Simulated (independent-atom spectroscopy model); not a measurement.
# SrHfN₂: electron backscattering and penetration

Material: SrHfN₂, density 8.452 g/cm³ (from a DFT-relaxed cell). Monte Carlo simulation with 6000 electron tracks, free-atom Dirac elastic cross sections and the Joy-Luo stopping power; no straggling, secondaries or channelling.

Beam tilt 45° from the normal.

| beam (keV) | backscatter coefficient | mean exit energy / beam energy | depth holding 99 % of tracks (nm) | median deposition depth (nm) | radius holding 90 % of exits (nm) |
| --- | --- | --- | --- | --- | --- |
| 3 | 0.44 | 0.73 | 62 | 16 | 33 |
| 7 | 0.48 | 0.76 | 210 | 55 | 120 |
| 50 | 0.52 | 0.79 | 4800 | 1300 | 2600 |

Run: 1.7 s of CPU time on 1 thread of Intel(R) Xeon(R) Processor @ 2.60GHz (shared host), peak memory 0.87 GiB.
